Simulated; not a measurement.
According to plane-wave PAW PBE, TaTe in the orthorhombic phase (Cmcm; Te on 4c, Ta on 4c) relaxes to a = 3.625 Å, b = 10.172 Å, c = 4.749 Å. Against the elements it lies at 11 kJ/mol of atoms, with no fitted shifts.

Electronic character: metallic (no gap).

The start of the workflow was typed in or built on a structure type; neither database checked (COD, Materials Project) lists it. Its standing as an ambient phase is unchecked. The PBE relaxation kept the symmetry of its start; its stability against distortions is not shown here. The run is not spin-polarised. The references are the lowest solids computed at this level, not always the standard phases. Scalar-relativistic: spin–orbit coupling is off unless named, which matters more the heavier the elements.

Potentials: the later of the program's two PAW sets.
